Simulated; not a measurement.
Values for one crystal, relaxed and computed with an electronic-structure code at the PBEsol level (PAW); other levels are named.

- Volume per atom: 18.11 Å³
- Electronic character: metallic (no gap)
- Gap with spin–orbit coupling: none (metallic)
- Density of states at the Fermi level: 0.27 states/eV per atom (mean over ±0.08 eV)
- Bulk modulus (Birch–Murnaghan fit): 99.9 GPa
- Elastic constants (relaxed ions, GPa): C11 = 199, C12 = 96.6, C13 = 18.3, C33 = 236, C44 = -16.5
- Mechanical stability: unstable (C has a negative eigenvalue)

### Question
Which compound is it?
A) Mg, simple hexagonal
B) Ag, simple hexagonal
C) Cu, fcc (Cu type)
D) Ru, hcp (Mg type)

### Answer
B, Ag, simple hexagonal

Space group P6/mmm (simple hexagonal). The start of the workflow was typed in or built on a structure type; neither database checked (COD, Materials Project) lists it. It is not the phase usual at ambient conditions (space group No. 225). The cell was relaxed with PBEsol under the symmetry of its start. No spin polarisation was allowed. As this level gives no gap, shear constants depend on the k-mesh and smearing (Fermi–Dirac, 0.1 eV here). Scalar-relativistic: spin–orbit coupling is off unless named, which matters more the heavier the elements.

Potentials: the earlier of the program's two PAW sets. The files were generated under PBE; for other functionals the program regenerates the frozen cores, and for LDA and PBEsol the local potential too.
